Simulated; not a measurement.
CoNiN₂:
```
CoNiN2
1.0
    1.35449     0.78202     5.70863
   -1.35449     0.78202     5.70863
    0.00000    -1.56403     5.70863
Co Ni N
1 1 2
Direct
  0.50000   0.50000   0.50000
  0.00000   0.00000   0.00000
  0.89596   0.89596   0.89596
  0.10404   0.10404   0.10404
```
The run is spin-polarised; the spin is ↓ mainly on Co, with smaller moments the same way on Ni and N.

Relaxed with r²SCAN. Special points in fractions of this cell's reciprocal vectors: Γ (0.000, 0.000, 0.000); T (0.500, 0.500, 0.500); H2 (0.821, 0.179, 0.500); H0 (0.500, -0.179, 0.179); L (0.500, 0.000, 0.000); S0 (0.340, -0.340, 0.000); S2 (0.660, 0.000, 0.340); F (0.500, 0.000, 0.500).

**Question.** List the band energies nearest the Fermi level at these points for the unnamed program at the r²SCAN level (PAW).

**Answer.** In eV from the Fermi level; about four levels below and three above (degenerate sets whole), none deeper than 8.9 eV; points with the same levels are listed once.

```csv
k,below,above
Γ ↑,-1.51 -1.51 -1.34 -1.32 -1.32,0.37 0.37 4.21 4.21
T ↑,-1.51 -1.51 -1.47 -1.47 -0.40,1.29 1.29 3.76 3.76
H2 ↑,-1.54 -1.00 -0.81 -0.46,0.06 1.16 2.89
L ↑,-0.68 -0.36 -0.13 -0.02,1.13 2.90 3.48
S0 ↑,-1.52 -0.97 -0.84 -0.49,0.12 1.13 2.93
F ↑,-1.53 -1.50 -0.68 -0.36,0.05 0.91 3.60
Γ ↓,-1.63 -1.63 -1.57 -1.57,0.01 0.01 3.78 3.78
T ↓,-2.28 -2.28 -1.60 -1.60 -1.02,0.97 0.97 3.33 3.33
H2 ↓,-1.47 -1.29 -0.92 -0.71,0.82 2.56 2.88
L ↓,-1.24 -0.99 -0.46 -0.25,0.98 2.66 3.09
S0 ↓,-1.51 -1.18 -1.08 -0.59,0.79 2.61 2.80
F ↓,-1.76 -1.67 -0.65 -0.46,0.61 3.29 3.64
```

Space group R-3m. The start of the workflow was typed in or built on a structure type; neither database checked (COD, Materials Project) lists it. Whether it is the stable phase at ambient conditions was not checked. Symmetry was held in the r²SCAN relaxation; whether a distortion lowers the energy is not shown. The final state is ferromagnetic, the only order run, not a proven ground state. Its formation energy is positive at this level, so the cell may be metastable or incomplete. Other orbital occupations within this spin state were not tried. No Hubbard U is applied.

Potentials: the earlier of the program's two PAW sets.
